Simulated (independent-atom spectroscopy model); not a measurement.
**Ion backscattering of Cr₂₃C₆**

Material: Cr₂₃C₆, density 7.304 g/cm³ (from a DFT-relaxed cell). Simulated ion backscattering from a thin film (Rutherford cross sections with L'Ecuyer screening, mean atomic weights, no energy loss or resonances); ideal resolution, and atoms about as light as the ion give no peak.

Input settings:

```yaml
task: "rbs"
elements: ["Cr", "C"]
counts: [23, 6]
density: 7.304   # g/cm^3
ion: "Li"
ion_energy: 2.0   # MeV
scattering_angle: 120   # deg
```

Conditions: 2 MeV ⁷Li ions, scattering angle 120°.

| energy (keV) | assignment | relative intensity | kinematic factor | cross section (b/sr) |
| --- | --- | --- | --- | --- |
| 259 | C | 1.0 | 0.1297 | 0.114 |
| 1330 | Cr | 100.0 | 0.6652 | 2.91 |

Question: How do the shares of the listed intensity compare with the atomic fractions?

Answer: Cr: 99.0 % of the intensity, 79.3 % of the atoms; C: 1.0 % of the intensity, 20.7 % of the atoms. The Rutherford cross section grows roughly as Z².
